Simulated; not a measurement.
CaHN (I4mm) from a database of computed structures (r2SCAN geometry), in the program:

```
Ca H N
1.0
    -1.76125    1.76125    2.82895
     1.76125   -1.76125    2.82895
     1.76125    1.76125   -2.82895
Ca H N
1 1 1
Cartesian
  0.0000 0.0000 0.2956
  0.0000 0.0000 3.6197
  0.0000 0.0000 2.5913
```

G0W0@r2SCAN with 132 empty bands, a screening cutoff of 140 eV and a 6×6×6 mesh (PAW, contour deformation) gives 3.842 eV over the mesh points, from an r2SCAN gap of 2.756 eV; it sums over 140 bands with 129 plane waves in the screening and a wave cutoff of 500 eV. G0W0 values are finite-basis, finite-mesh values. The values are computed, spin-unpolarised, and not measurements.

**Question.** Estimate the gap with starting point HSE06, with them a wave cutoff of 420 eV.

**Answer.** 4.180 eV (+0.338 eV), from a Kohn-Sham gap of 3.475 eV.

**Question.** Another run gave a Kohn-Sham gap of 2.756 eV and a G0W0 gap of 3.785 eV, summing over 140 bands with 129 plane waves in the screening and a wave cutoff of 500 eV. What was changed?

**Answer.** Frequency model Godby-Needs pole. Only the quasiparticle gap differs.

**Question.** Estimate the gap with empty bands 242, screening cutoff 210 eV.

**Answer.** 3.922 eV (+0.080 eV), from a Kohn-Sham gap of 2.756 eV.

**Question.** Estimate the gap with empty bands 57, screening cutoff 80 eV.

**Answer.** 3.637 eV (-0.205 eV), from a Kohn-Sham gap of 2.756 eV.

Timing: 5 timed runs behind this (inputs of 3 atoms) took 38 s to 7.9 min of wall time each (median 2.1 min), on 2 threads of Arm Neoverse V2. Launch command: `dft run input.yaml --threads 2 --pin off --max-ram 3686MiB --backend cpu --events-out ev --progress --plain --runs-dir out`. The hosts were shared, so the times are rough. The program was a development build.
